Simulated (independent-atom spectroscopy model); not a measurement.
**Data sheet for Er₅Pb₃ from an independent-atom model**

Density 10.491 g/cm³ (from a DFT-relaxed cell); formula mass 1460 g/mol; mass fractions Er 57.4 %, Pb 42.6 %.

**Photoelectron survey.** Peak areas are calculated for a homogeneous solid (computed cross sections, dipole angular factors, TPP-2M paths, tabulated binding energies of the elements, no chemical shifts). The TPP-2M gap parameter is set to 0, which shortens the paths if the solid is an insulator. Listed are full shells bound by more than 14 eV, with kinetic energy above 150 eV and area above 1 % of the strongest (a doublet is listed only if both partners pass the cuts on binding and kinetic energy, and then whole if its stronger partner passes 1 %); Auger lines and the 2s levels of N, O and F are left out, and shallow levels are bands in real solids.

Conditions: photon energy 1486.7 eV, 90° between source and analyser.

```
binding energy (eV)  assignment  relative intensity
               18.1    Pb 5d5/2                 8.2
               20.7    Pb 5d3/2                 5.7
               24.7    Er 5p3/2                 5.3
               31.4    Er 5p1/2                 2.6
               50.6       Er 5s                 2.8
               83.3    Pb 5p3/2                 6.9
              106.4    Pb 5p1/2                 2.7
              136.9    Pb 4f7/2                58.1
              141.7    Pb 4f5/2                45.5
              147.0       Pb 5s                 2.9
              167.6       Er 4d               100.0
              320.2    Er 4p3/2                34.1
              366.2    Er 4p1/2                14.8
              412.2    Pb 4d5/2                52.2
              434.3    Pb 4d3/2                34.0
              449.8       Er 4s                12.6
              643.5    Pb 4p3/2                22.0
              761.9    Pb 4p1/2                 6.5
              891.8       Pb 4s                 5.9
```

**X-ray optical constants.** Calculated from Henke scattering factors for independent atoms, n = 1 − δ + iβ; rough below about 100 eV and near edges. The attenuation length counts photoabsorption alone, and no critical angle is given where β exceeds 0.3 δ.

| hν (eV) | δ | β | attenuation length (μm) | critical angle (°) |
| --- | --- | --- | --- | --- |
| 240 | 7.616e-03 | 6.450e-03 | 0.0637 | – |
| 277 | 6.000e-03 | 5.372e-03 | 0.0663 | – |
| 1340 | 4.949e-04 | 1.768e-04 | 0.417 | – |
| 1486.7 | 4.416e-04 | 3.300e-04 | 0.201 | – |
| 1740 | 3.937e-04 | 1.946e-04 | 0.291 | – |
| 2293.2 | 2.484e-04 | 9.415e-05 | 0.457 | – |
| 2984.3 | 1.653e-04 | 6.121e-05 | 0.540 | – |
| 4620 | 7.683e-05 | 1.547e-05 | 1.38 | 0.710 |
| 22200 | 3.530e-06 | 2.288e-07 | 19.4 | 0.152 |

The total electron density is 2.54 per Å³.

**Photon attenuation.** Mixture-rule values, computed from tabulated elemental coefficients (Elam et al. 2002): photoabsorption, coherent and incoherent scattering.

| hν (keV) | μ/ρ (cm²/g) | half-value layer (mm) | photo (%) | coherent (%) | incoherent (%) |
| --- | --- | --- | --- | --- | --- |
| 10 | 235.2 | 0.00281 | 98.1 | 1.9 | 0.0 |
| 11.7 | 157.4 | 0.00420 | 97.6 | 2.4 | 0.0 |
| 20 | 66.68 | 0.00991 | 96.8 | 3.0 | 0.1 |
| 50 | 6.087 | 0.109 | 89.2 | 9.2 | 1.6 |
| 59.54 | 10.15 | 0.0651 | 94.8 | 4.2 | 1.0 |
| 122.1 | 2.675 | 0.247 | 91.5 | 4.8 | 3.7 |
| 150 | 1.596 | 0.414 | 88.3 | 5.6 | 6.1 |
| 475 | 0.1497 | 4.41 | 46.2 | 7.1 | 46.7 |
| 511 | 0.1353 | 4.88 | 42.9 | 6.8 | 50.3 |
| 789 | 0.08232 | 8.03 | 26.3 | 4.8 | 68.8 |
